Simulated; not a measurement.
Input:

Input:
```yaml
crystal:
  lattice:
    - [0.0, 1.96, 1.96]
    - [1.96, 0.0, 1.96]
    - [1.96, 1.96, 0.0]
  atoms:
    - { symbol: Pt, position: [0.0, 0.0, 0.0] }
kpoints:
  mp_grid: { grid: [14, 14, 14] }
basis: { xc_grid: 2 }
hamiltonian:
  xc: lda
  pseudopotentials: { kind: paw }
scf:
  occupations: { method: gaussian, width: 0.1 }
relax:
  f_tol: 0.02
  max_steps: 150
  cell: {}
output: { eigenvalues: true }
```

Output (shortened):

```
Pseudopotential: Pt, paw, valence charge 18
Functional definition: SPW92
Crystal: 1 atoms, lattice volume = 15.059 Å³
Basis set: ecut = 420 eV, 283 PW (Γ), exchange–correlation on 40×40×40 points (8 copies of the dense FFT grid, shifted against one another)
Bands: 13, of which v1, the nominal top of the filled ones, is band 9 counted from 1 (8 counted from 0)
Symmetry: 48 space group operations
Space group: Fm-3m (ITA 225), of the structure as read, at distance tolerance 2.5e-5 Å
k-points: 104 of 2744
SCF iter   1: F=—  HF=-12244.995010 eV  |F-HF|=—  |Δ(HF+E_count)|=         —  Δρ=7.01e-3  dr2=3.04e-3  ethr=1.77e-3  ⟨swp⟩=5.0  Hψ=7555  notcnv=0
preconditioner: auto → none
SCF iter   2: F=—  HF=-12244.994062 eV  |F-HF|=—  |Δ(HF+E_count)|=   9.48e-4  Δρ=3.52e-3  dr2=6.23e-4  ethr=1.69e-5  ⟨swp⟩=1.5  Hψ=2343  notcnv=0
SCF iter   3: F=—  HF=-12244.993920 eV  |F-HF|=—  |Δ(HF+E_count)|=   1.42e-4  Δρ=2.78e-4  dr2=2.13e-6  ethr=3.46e-6  ⟨swp⟩=2.3  Hψ=1776  notcnv=0
SCF iter   4: F=—  HF=-12244.993921 eV  |F-HF|=—  |Δ(HF+E_count)|=   1.02e-6  Δρ=3.11e-5  dr2=5.48e-8  ethr=1.18e-8  ⟨swp⟩=2.2  Hψ=2210  notcnv=0
iter 5 did not close the SCF: its close was put off for the readings that it lacked (scf_convergence_deferred on its scf_iter line)
SCF iter   5: F=-12244.993921 eV  HF=-12244.993921 eV  |F-HF|=2.24e-10  |Δ(HF+E_count)|=   1.12e-7  Δρ=3.16e-6  dr2=4.23e-10  ethr=3.05e-10  ⟨swp⟩=2.8  Hψ=2239  notcnv=0
SCF iter   6: F=-12244.993921 eV  HF=-12244.993921 eV  |F-HF|=2.55e-11  |Δ(HF+E_count)|=  1.53e-10  Δρ=5.88e-7  dr2=2.85e-11  ethr=2.35e-12  ⟨swp⟩=1.1  Hψ=4124  notcnv=0
SCF 1 converged in 6 iterations: F = -12244.993921 eV  dr2 = 2.85e-11
relax step   1: F+E_penalty+E_count = -12244.99392131 eV  Δ(F+E_penalty+E_count) = +0.000e0 eV  max|allowed force component| = 0.000e0 eV/Å  Δτ_max = 0.0000 Å  P = -5.991 GPa  Ω = 15.059 Å³  (6 SCF iters, dr2 threshold 1.00e-7 eV, accepted)
Crystal: 1 atoms, lattice volume = 14.196 Å³
iter 1 solved again at ethr=6.41e-6 eV; its pass at ethr=3.10e-3 eV (dr2=1.15e-3 eV) is discarded
SCF iter   1: F=—  HF=-12244.978349 eV  |F-HF|=—  |Δ(HF+E_count)|=         —  Δρ=4.15e-3  dr2=1.13e-3  ethr=6.41e-6  ⟨swp⟩=1.0  Hψ=9413  notcnv=0
preconditioner: auto → none
SCF iter   2: F=—  HF=-12244.978142 eV  |F-HF|=—  |Δ(HF+E_count)|=   2.07e-4  Δρ=1.96e-3  dr2=1.65e-4  ethr=6.29e-6  ⟨swp⟩=2.4  Hψ=1794  notcnv=0
SCF iter   3: F=—  HF=-12244.978138 eV  |F-HF|=—  |Δ(HF+E_count)|=   4.19e-6  Δρ=4.89e-4  dr2=1.99e-5  ethr=9.15e-7  ⟨swp⟩=2.4  Hψ=2338  notcnv=0
SCF iter   4: F=—  HF=-12244.978129 eV  |F-HF|=—  |Δ(HF+E_count)|=   8.82e-6  Δρ=5.03e-5  dr2=9.45e-8  ethr=5.56e-10  ⟨swp⟩=3.6  Hψ=5993  notcnv=0
SCF iter   5: F=-12244.978129 eV  HF=-12244.978129 eV  |F-HF|=4.18e-11  |Δ(HF+E_count)|=   5.61e-8  Δρ=1.65e-6  dr2=1.59e-10  ethr=5.25e-10  ⟨swp⟩=3.0  Hψ=4502  notcnv=0
SCF 2 converged in 5 iterations: F = -12244.978129 eV  dr2 = 1.59e-10
relax step   2: F+E_penalty+E_count = -12244.97812903 eV  Δ(F+E_penalty+E_count) = +1.579e-2 eV  max|allowed force component| = 0.000e0 eV/Å  Δτ_max = 0.0000 Å  P = +13.122 GPa  Ω = 14.196 Å³  energy of the carried Pulay correction = +2.616e-4 eV  (5 SCF …
Crystal: 1 atoms, lattice volume = 14.777 Å³
iter 1 solved again at ethr=2.25e-6 eV; its pass at ethr=3.10e-3 eV (dr2=4.06e-4 eV) is discarded
SCF iter   1: F=—  HF=-12244.999912 eV  |F-HF|=—  |Δ(HF+E_count)|=         —  Δρ=2.80e-3  dr2=5.26e-4  ethr=2.25e-6  ⟨swp⟩=2.1  Hψ=9976  notcnv=0
preconditioner: auto → none
SCF iter   2: F=—  HF=-12244.999826 eV  |F-HF|=—  |Δ(HF+E_count)|=   8.65e-5  Δρ=1.35e-3  dr2=8.37e-5  ethr=2.25e-6  ⟨swp⟩=2.4  Hψ=1788  notcnv=0
SCF iter   3: F=—  HF=-12244.999824 eV  |F-HF|=—  |Δ(HF+E_count)|=   1.89e-6  Δρ=3.41e-4  dr2=1.28e-5  ethr=4.65e-7  ⟨swp⟩=2.4  Hψ=2297  notcnv=0
SCF iter   4: F=—  HF=-12244.999819 eV  |F-HF|=—  |Δ(HF+E_count)|=   4.32e-6  Δρ=3.67e-5  dr2=4.51e-8  ethr=7.13e-8  ⟨swp⟩=2.0  Hψ=1857  notcnv=0
SCF iter   5: F=—  HF=-12244.999819 eV  |F-HF|=—  |Δ(HF+E_count)|=   2.94e-7  Δρ=2.29e-6  dr2=6.67e-10  ethr=2.50e-10  ⟨swp⟩=2.3  Hψ=1812  notcnv=0
SCF iter   6: F=-12244.999819 eV  HF=-12244.999819 eV  |F-HF|=0.00e0  |Δ(HF+E_count)|=  1.76e-10  Δρ=2.56e-7  dr2=7.34e-12  ethr=1.00e-12  ⟨swp⟩=4.0  Hψ=6235  notcnv=0
SCF 3 converged in 6 iterations: F = -12244.999819 eV  dr2 = 7.34e-12
relax step   3: F+E_penalty+E_count = -12244.99981912 eV  Δ(F+E_penalty+E_count) = -5.898e-3 eV  max|allowed force component| = 0.000e0 eV/Å  Δτ_max = 0.0000 Å  P = -0.513 GPa  Ω = 14.777 Å³  energy of the carried Pulay correction = +8.368e-5 eV  (6 SCF iters, accepted)
Crystal: 1 atoms, lattice volume = 14.752 Å³
iter 1 solved again at ethr=5.53e-9 eV; its pass at ethr=3.10e-3 eV (dr2=9.96e-7 eV) is discarded
SCF iter   1: F=—  HF=-12244.999867 eV  |F-HF|=—  |Δ(HF+E_count)|=         —  Δρ=1.23e-4  dr2=1.13e-6  ethr=5.53e-9  ⟨swp⟩=2.0  Hψ=8628  notcnv=0
preconditioner: auto → none
SCF iter   2: F=—  HF=-12244.999866 eV  |F-HF|=—  |Δ(HF+E_count)|=   2.26e-7  Δρ=5.93e-5  dr2=1.63e-7  ethr=5.53e-9  ⟨swp⟩=2.2  Hψ=1771  notcnv=0
SCF iter   3: F=-12244.999866 eV  HF=-12244.999866 eV  |F-HF|=7.68e-9  |Δ(HF+E_count)|=   1.11e-8  Δρ=1.70e-5  dr2=2.16e-8  ethr=5.56e-10  ⟨swp⟩=4.0  Hψ=4034  notcnv=0
SCF 4 converged in 3 iterations: F = -12244.999866 eV  dr2 = 2.16e-8
relax step   4: F+E_penalty+E_count = -12244.99986635 eV  Δ(F+E_penalty+E_count) = -4.723e-5 eV  max|allowed force component| = 0.000e0 eV/Å  Δτ_max = 0.0000 Å  P = +0.024 GPa  Ω = 14.752 Å³  energy of the carried Pulay correction = +9.143e-5 eV  (3 SCF …
Crystal: 1 atoms, lattice volume = 14.752 Å³
iter 1 solved again at ethr=2.41e-8 eV; its pass at ethr=3.10e-3 eV (dr2=4.33e-6 eV) is discarded
SCF iter   1: F=—  HF=-12244.999775 eV  |F-HF|=—  |Δ(HF+E_count)|=         —  Δρ=4.25e-5  dr2=5.67e-8  ethr=2.41e-8  ⟨swp⟩=2.8  Hψ=10838  notcnv=0
preconditioner: auto → none
SCF iter   2: F=—  HF=-12244.999777 eV  |F-HF|=—  |Δ(HF+E_count)|=   1.98e-6  Δρ=1.93e-5  dr2=1.03e-8  ethr=3.15e-10  ⟨swp⟩=1.3  Hψ=1504  notcnv=0
SCF iter   3: F=—  HF=-12244.999777 eV  |F-HF|=—  |Δ(HF+E_count)|=   1.31e-9  Δρ=2.44e-6  dr2=6.49e-10  ethr=5.70e-11  ⟨swp⟩=2.4  Hψ=1973  notcnv=0
SCF iter   4: F=-12244.999777 eV  HF=-12244.999777 eV  |F-HF|=1.09e-11  |Δ(HF+E_count)|=  2.11e-10  Δρ=6.47e-7  dr2=7.87e-12  ethr=1.00e-12  ⟨swp⟩=4.0  Hψ=6293  notcnv=0
SCF 5 converged in 4 iterations: F = -12244.999777 eV  dr2 = 7.87e-12
relax step   5: F+E_penalty+E_count = -12244.99977709 eV  Δ(F+E_penalty+E_count) = +8.926e-5 eV  max|allowed force component| = 0.000e0 eV/Å  Δτ_max = 0.0000 Å  P = +0.027 GPa  Ω = 14.752 Å³  stress off target by 2.71e-2 GPa  SCF on the basis re-selected at …
basis re-selected at this cell: Δ(F+E_penalty+E_count) = +8.926e-5 eV, ΔP = +0.003 GPa vs the last step
SCF converged after 4 iterations
Stability not checked: this state was not tested for a lower state beside it, because too few of the mixer's solves of this state at the end of the SCF gave a …
Free energy (F): -12244.999777 eV
Harris-Foulkes:  -12244.999777 eV  (|F-HF|=1.09e-11)
Internal energy: -12244.992017 eV  (E = F + TS)
E sigma→0 (E₀):  -12244.995897 eV
Entropy (-TS):   -0.007761 eV (-7.761 meV/atom)
Fermi energy:    23.721402 eV
--- Per-component energies (eV) ---
  E_band       = -124.901614
  E_kinetic    = 639.334845
  E_local      = -1438.887515  (includes V_loc(G=0)·N_el)
  E_nonlocal   = 206.853425
  E_hartree    = 533.052377
  E_xc         = -260.913514
  E_vxc        = -303.423648  (∫ρ·V_xc dr)
  E_paw        = -9177.674195  (= ΣΔE_a)
  E_vpaw       = -294.883568  (= ΣTr[D̂ρ^β])
  E_aug_tail   = 0.000161  (compensation charges beyond the density's cutoff)
  E_ewald      = -2747.221470
  E_core_change = 0.463869  (= ΣΔE_core)
  E_smearing   = -0.007761  (= −TS)
  E_closure    = 0.000000  (closes the sum)
  Σ components = -12244.999777   (vs F -12244.999777, Δ=0.00e0)
  [band-id]    e_kinetic+e_local+e_nonlocal+2·e_hartree+e_vxc+e_vpaw+e_augmentation_tail = -124.901546   (vs E_band -124.901614, Δ=6.83e-5)
--- Forces (eV/Å), atoms counted from 1 ---
  atom   1  Pt     0.00000000     0.00000000     0.00000000
  max |Σ_I F_I| component: 0.0 eV/Å
--- Stress (GPa, compression-positive) ---
        0.027104       0.000000       0.000000
        0.000000       0.027104       0.000000
        0.000000       0.000000       0.027104
  P = ⅓ Tr σ = 0.0271 GPa (0.271 kbar)
--- Band table (eV; the first three rows and the last of 104) ---
  k-point 0: bands = ["-74.9852", "-28.8561", "-28.8561", "-28.8561", "13.1835", "19.7689", "19.7689", "19.7689", "22.0440", "22.0440", "38.3064", "43.3173", "43.3173"]
  k-point 1: bands = ["-74.9834", "-28.8823", "-28.8598", "-28.8598", "13.3940", "19.6747", "19.8529", "19.8529", "21.9968", "21.9968", "38.6343", "42.3006", "43.6407"]
  k-point 2: bands = ["-74.9783", "-28.9554", "-28.8703", "-28.8703", "13.9911", "19.4610", "20.0490", "20.0490", "21.9263", "21.9263", "39.4631", "40.3801", "44.5628"]
  k-point 103: bands = ["-74.9360", "-29.2314", "-29.1659", "-29.0541", "17.7341", "18.4231", "19.6145", "21.7803", "24.2512", "30.9507", "31.1631", "32.9273", "35.9844"]
--- Relaxed structure (4 steps of the walk, 3 accepted, 1 SCFs on fresh bases) ---
  F+E_penalty+E_count = -12244.99977709 eV   max|allowed force component| = 0.000e0 eV/Å   (the final SCF, on the basis selected at the relaxed cell)
  cell:  # Å, volume = 14.7516 Å³
    - [0.0, 1.9465672940492553, 1.9465672940492553]
    - [1.9465672940492553, 0.0, 1.9465672940492553]
    - [1.9465672940492553, 1.9465672940492553, 0.0]
  atoms:
    - { symbol: Pt, position: [0.0, 0.0, 0.0] }
```

Cost: around 7 core-seconds (rough) on shared cores.

The LDA relaxation kept the symmetry of its start. No spin polarisation was allowed. Spin–orbit coupling is left out wherever it is not named.

Potentials: the later of the program's two PAW sets.

The program is a plane-wave DFT code.
